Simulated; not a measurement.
According to DFT-r²SCAN with PAW potentials, CaSi$_{3}$Pt in the tetragonal phase (I4mm; Ca on 2a, Si on 2a, Si on 4b, Pt on 2a) relaxes to a = 4.227 Å, c = 9.838 Å. Its formation energy from the elements is -0.68 eV/atom, with no fitted shifts.

Electronic character: metallic (no gap).

The workflow started from a Materials Project entry (that database holds measured and hypothetical structures alike); the Crystallography Open Database copy checked does not list it. Its standing as an ambient phase is unchecked. The cell was relaxed with r²SCAN under the symmetry of its start; its stability against distortions is not shown here. No spin polarisation was allowed. The references are the lowest solids computed at this level, not always the standard phases. Scalar-relativistic: spin–orbit coupling is off unless named, which matters more the heavier the elements.

Potentials: the later of the program's two PAW sets.
